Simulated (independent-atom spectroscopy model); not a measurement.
CaLaFeO₄: X-ray fluorescence

Material: CaLaFeO₄, density 5.294 g/cm³ (from a DFT-relaxed cell). Simulated primary fluorescence of a thick homogeneous sample (Sherman equation, xraylib cascade cross sections); no secondary enhancement or detector response. Only a fixed set of main lines is modelled (Kα, Kβ; from Sc Lℓ, Lη, Lα, Lβ1-4,6,15, Lγ1-3; from Gd Mα and Mβ, which are rough), and Siegbahn partners within 80 eV are merged at their weighted mean. Lines under 1 keV or 0.3 % are left out.

Input settings:

```yaml
task: "xrf"
elements: ["Ca", "La", "Fe", "O"]
counts: [1, 1, 1, 4]
density: 5.294   # g/cm^3
photon_energy: 22.163   # keV
incidence_angle: 30   # deg
take_off_angle: 60   # deg
```

Conditions: 22.163 keV photons, incidence 30°, take-off 60° from the surface.

| energy (keV) | assignment | relative intensity | depth (μm) |
| --- | --- | --- | --- |
| 3.690 | Ca Kα1,2 | 16.6 | 4.2 |
| 4.013 | Ca Kβ1,3 | 2.5 | 5.1 |
| 4.121 | La Lℓ | 1.3 | 3.9 |
| 4.529 | La Lη | 0.70 | 4.9 |
| 4.649 | La Lα1,2 | 45.1 | 5.2 |
| 5.042 | La Lβ1 | 32.5 | 6.3 |
| 5.062 | La Lβ4 | 8.4 | 6.4 |
| 5.143 | La Lβ3 | 13.4 | 6.6 |
| 5.212 | La Lβ6 | 0.52 | 6.8 |
| 5.384 | La Lβ2,15 | 10.4 | 7.3 |
| 5.792 | La Lγ1 | 4.1 | 4.8 |
| 6.069 | La Lγ2,3 | 3.4 | 4.3 |
| 6.400 | Fe Kα1,2 | 100.0 | 4.4 |
| 7.058 | Fe Kβ1,3 | 16.9 | 5.5 |

The depth is the 1/e sampling depth of each line in this geometry.

Problem. How do the shares of the listed intensity compare with the atomic fractions?

Solution. La: 46.8 % of the intensity, 14.3 % of the atoms; Fe: 45.7 % of the intensity, 14.3 % of the atoms; Ca: 7.5 % of the intensity, 14.3 % of the atoms. Excitation, fluorescence yield and absorption in the matrix differ from line to line. No peak is listed for O (not excited, outside the range or under the cut).
